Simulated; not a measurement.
SrTiO3 (cubic perovskite, Pm-3m) under volume change, plane-wave PAW LDA, scaled uniformly.

| V (Å³/atom) | E − E(relaxed) (meV/atom) | P (GPa) |
|---|---|---|
| 10.425 | 69.2 | 23.41 |
| 10.769 | 29.0 | 14.31 |
| 11.112 | 6.9 | 6.58 |
| 11.456 | 0.0 | 0.00 |
| 11.800 | 6.2 | -5.61 |
| 12.144 | 23.5 | -10.37 |
| 12.487 | 50.1 | -14.42 |

**Question.** What does a third-order Birch–Murnaghan fit give for V₀, B₀ and B′?

**Answer.** V₀ = 11.46 Å³/atom, B₀ = 202 GPa, B′ = 4.4.

Symmetry was held in the LDA relaxation. At this level the phase is dynamically unstable (imaginary phonons). The run is not spin-polarised.

Potentials: the earlier of the program's two PAW sets. The files were generated under PBE; for other functionals the program regenerates the frozen cores, and for LDA and PBEsol the local potential too.
